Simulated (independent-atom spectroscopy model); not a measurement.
Model calculation of the angle-resolved photoelectron peak ratio of a uniform film on a substrate, with effective attenuation lengths from TPP-2M inelastic mean free paths (nominal band gaps) corrected for elastic scattering by the single-scattering albedo, Dirac-Hartree-Slater cross sections, magic-angle geometry in the dipole approximation. Angles are from the surface normal. Film B₄C (2.28 g/cm³) on Al₂O₃ (3.95 g/cm³), photon energy 1486.7 eV, peaks B 1s (film) and O 1s (substrate).

Attenuation lengths: 2.96 nm for the film peak in the film, 2.29 nm for the substrate peak in the film and 2.06 nm in the substrate.

Question: The model is R = R∞·[1 − exp(−d/(L_f cos θ))]/exp(−d/(L_s cos θ)), with L_f and L_s the lengths of the film and substrate peaks in the film, and R∞ = 0.3381 the ratio of the two bulk signals. How thick is the film?

```tsv
emission angle (°)	film/substrate ratio
0	4.45
10	4.66
20	5.39
30	7.03
40	10.9
45	14.8
50	22.0
55	37.1
```

Answer: d = 6.2 nm. At normal emission 1 − exp(−d/L_f) = 0.877 and exp(−d/L_s) = 0.0666, which gives R ≈ 4.45.
